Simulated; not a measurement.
Input file for the program:

Input:
```yaml
crystal:
  lattice:
    - [3.8720796261, 0.0, 0.0]
    - [-1.936039813, 3.3533193217, 0.0]
    - [0.0, 0.0, 7.0085177439]
  atoms:
    - { symbol: Sn, position: [0.0, 0.0, 0.0] }
    - { symbol: Se, position: [0.6666666667, 0.3333333333, 0.7725200743] }
    - { symbol: Se, position: [0.3333333333, 0.6666666667, 0.2274799257] }
kpoints:
  mp_grid: { grid: [8, 8, 4] }
  band_path:
    path:
      - [[0.0, 0.0, 0.0], [0.5, 0.0, 0.0], [0.3333333333, 0.3333333333, 0.0], [0.0, 0.0, 0.0], [0.0, 0.0, 0.5], [0.5, 0.0, 0.5], [0.3333333333, 0.3333333333, 0.5], [0.0, 0.0, 0.5]]  # Γ-M-K-Γ-A-L-H-A
      - [[0.5, 0.0, 0.5], [0.5, 0.0, 0.0]]  # L-M
      - [[0.3333333333, 0.3333333333, 0.5], [0.3333333333, 0.3333333333, 0.0]]  # H-K
      - [VBM, CBM]
    npoints: 12
basis: { xc_grid: 2 }
hamiltonian:
  xc: pbe
  pseudopotentials: { paw: { folder: ./paw }, kind: paw }
scf:
  n_extra_bands: 8
  convergence: { dr2_threshold: 0.0000000001 }
  occupations: { method: fixed }
checkpoint: { write: static.run }
output:
  forces: true
  stress: true
  eigenvalues: true
  cutoff_correction: 700 eV
  dos:
    e_range: [-15.0, 12.0]
    de: 0.05
    nscf_kmesh: { grid: [13, 13, 6] }
    projected: { site_lists: { cell: [Se, Sn] } }
```

Output (shortened):

```
Pseudopotential: Sn, paw, valence charge 14
Pseudopotential: Se, paw, valence charge 16
Functional definition: PBE
Crystal: 3 atoms, lattice volume = 91.001 Å³
Basis set: ecut = 420 eV, 1787 PW (Γ), exchange–correlation on 54×54×96 points (8 copies of the dense FFT grid, shifted against one another)
Bands: 31, of which v1, the nominal top of the filled ones, is band 23 counted from 1 (22 counted from 0)
Symmetry: 12 space group operations
Space group: P-3m1 (ITA 164), of the structure as read, at distance tolerance 4.5e-5 Å
k-points: 35 of 256
SCF iter   1: F=—  HF=-16963.875609 eV  |F-HF|=—  |Δ(HF+E_count)|=         —  Δρ=2.95e-2  dr2=1.58e0  ethr=3.10e-3  ⟨swp⟩=4.8  Hψ=3892  notcnv=0  defer=204
preconditioner: auto → Resta (q_TF=auto, 2.435 Å⁻¹)
SCF iter   2: F=—  HF=-16963.522660 eV  |F-HF|=—  |Δ(HF+E_count)|=   3.53e-1  Δρ=1.44e-2  dr2=1.55e-1  ethr=3.10e-3  ⟨swp⟩=2.0  Hψ=1535  notcnv=0  defer=131
SCF iter   3: F=—  HF=-16963.493504 eV  |F-HF|=—  |Δ(HF+E_count)|=   2.92e-2  Δρ=5.66e-3  dr2=2.17e-2  ethr=3.36e-4  ⟨swp⟩=2.0  Hψ=1170  notcnv=0  defer=207
SCF iter   4: F=—  HF=-16963.492919 eV  |F-HF|=—  |Δ(HF+E_count)|=   5.85e-4  Δρ=8.28e-4  dr2=8.93e-4  ethr=4.71e-5  ⟨swp⟩=2.4  Hψ=1766  notcnv=0  defer=210
SCF iter   5: F=—  HF=-16963.493011 eV  |F-HF|=—  |Δ(HF+E_count)|=   9.24e-5  Δρ=4.32e-4  dr2=1.56e-4  ethr=1.94e-6  ⟨swp⟩=2.0  Hψ=1853  notcnv=0  defer=210
SCF iter   6: F=—  HF=-16963.493271 eV  |F-HF|=—  |Δ(HF+E_count)|=   2.59e-4  Δρ=8.37e-5  dr2=8.73e-6  ethr=3.39e-7  ⟨swp⟩=3.0  Hψ=1701  notcnv=0  defer=198
SCF iter   7: F=—  HF=-16963.493275 eV  |F-HF|=—  |Δ(HF+E_count)|=   3.96e-6  Δρ=3.02e-5  dr2=7.81e-7  ethr=1.90e-8  ⟨swp⟩=3.0  Hψ=1954  notcnv=0  defer=119
SCF iter   8: F=—  HF=-16963.493277 eV  |F-HF|=—  |Δ(HF+E_count)|=   1.91e-6  Δρ=4.86e-6  dr2=6.42e-8  ethr=1.70e-9  ⟨swp⟩=2.3  Hψ=1376  notcnv=0  defer=107
SCF iter  11: F=-16963.493277 eV  HF=-16963.493277 eV  |F-HF|=7.28e-12  |Δ(HF+E_count)|=  5.86e-10  Δρ=7.86e-8  dr2=7.40e-12  ethr=1.00e-12  ⟨swp⟩=11.9  Hψ=5967  notcnv=0
SCF 1 converged in 11 iterations: F = -16963.493277 eV  dr2 = 7.40e-12
NSCF: frozen V_eff on 34 k-points
NSCF: frozen V_eff on 34 k-points
NSCF: frozen V_eff on 34 k-points
NSCF: frozen V_eff on 34 k-points
NSCF: frozen V_eff on 32 k-points
NSCF: frozen V_eff on 12 k-points
NSCF: frozen V_eff on 21 k-points
NSCF: frozen V_eff on 13 k-points
NSCF: frozen V_eff on 12 k-points
NSCF: frozen V_eff on 21 k-points
NSCF: frozen V_eff on 6 k-points
NSCF: frozen V_eff on 14 k-points
NSCF: frozen V_eff on 5 k-points
NSCF: frozen V_eff on 14 k-points
NSCF: frozen V_eff on 4 k-points
NSCF: frozen V_eff on 14 k-points
NSCF: frozen V_eff on 6 k-points
NSCF: frozen V_eff on 10 k-points
NSCF: frozen V_eff on 2 k-points
NSCF: frozen V_eff on 124 k-points
NSCF: frozen V_eff on 112 k-points
SCF converged after 11 iterations
Free energy (F): -16963.493277 eV
Harris-Foulkes:  -16963.493277 eV  (|F-HF|=7.28e-12)
Internal energy: -16963.493277 eV  (E = F + TS)
E sigma→0 (E₀):  -16963.493277 eV
Estimated correction to a cutoff of 700 eV: -0.001383 eV
Fermi energy:    5.669500 eV
--- Per-component energies (eV) ---
  E_band       = -961.485329
  E_kinetic    = 388.287018
  E_local      = -7666.616151  (includes V_loc(G=0)·N_el)
  E_nonlocal   = -563.631857
  E_hartree    = 3921.477137
  E_xc         = -294.662213
  E_vxc        = -259.248461  (∫ρ·V_xc dr)
  E_paw        = -8631.798780  (= ΣΔE_a)
  E_vpaw       = -703.229666  (= ΣTr[D̂ρ^β])
  E_aug_tail   = -0.000468  (compensation charges beyond the density's cutoff)
  E_ewald      = -4116.547963
  E_smearing   =  0.000000  (= −TS)
  E_closure    = 0.000000  (closes the sum)
  Σ components = -16963.493277   (vs F -16963.493277, Δ=0.00e0)
  [band-id]    e_kinetic+e_local+e_nonlocal+2·e_hartree+e_vxc+e_vpaw+e_augmentation_tail = -961.485311   (vs E_band -961.485329, Δ=1.75e-5)
--- Forces (eV/Å), atoms counted from 1 ---
  atom   1  Sn     0.00000000     0.00000000     0.00000000
  atom   2  Se     0.00000000     0.00000000     0.00023134
  atom   3  Se     0.00000000     0.00000000    -0.00023134
  max |Σ_I F_I| component: 3.47e-18 eV/Å
--- Stress (GPa, compression-positive) ---
       -0.000615       0.000000       0.000000
        0.000000      -0.000615       0.000000
        0.000000       0.000000      -0.001025
  P = ⅓ Tr σ = -0.0008 GPa (-0.008 kbar)
--- Band table (eV; the first three rows and the last of 35) ---
  k-point 0: bands = ["-40.9957", "-40.9957", "-40.9957", "-40.9957", "-40.9661", "-40.9661", "-40.9658", "-40.9658", "-40.9551", "-40.9549", "-15.4491", "-15.4491", "-15.4180", "-15.4084", "-15.4084", "-7.6884", "-6.3637", "-0.0336", "5.1303", "5.1946", …
  k-point 1: bands = ["-40.9957", "-40.9957", "-40.9957", "-40.9957", "-40.9661", "-40.9661", "-40.9659", "-40.9659", "-40.9551", "-40.9549", "-15.4491", "-15.4491", "-15.4180", "-15.4084", "-15.4084", "-7.6676", "-6.4046", "0.1041", "4.5870", "5.1828", …
  k-point 2: bands = ["-40.9957", "-40.9957", "-40.9957", "-40.9957", "-40.9661", "-40.9661", "-40.9659", "-40.9659", "-40.9550", "-40.9550", "-15.4491", "-15.4491", "-15.4180", "-15.4084", "-15.4084", "-7.6455", "-6.4463", "0.2555", "4.1665", "5.1720", …
  k-point 34: bands = ["-40.9955", "-40.9954", "-40.9953", "-40.9953", "-40.9662", "-40.9661", "-40.9661", "-40.9659", "-40.9547", "-40.9547", "-15.4706", "-15.4491", "-15.4161", "-15.4036", "-15.3912", "-6.0211", "-5.8554", "-1.2948", "1.8488", "2.2253", …
```

Cost: about 40 core-seconds (a rough figure) on shared cores.

The PBE relaxation kept the symmetry of its start. The volume lies over 15 % above that of the usual cell of this phase: another minimum, or an error of the functional. A crystal of weakly bound layers computed without a dispersion correction: the cell and the soft elastic constants depend strongly on that. Spin–orbit coupling is left out wherever it is not named.

Potentials: the earlier of the program's two PAW sets.

The program is a plane-wave DFT code.
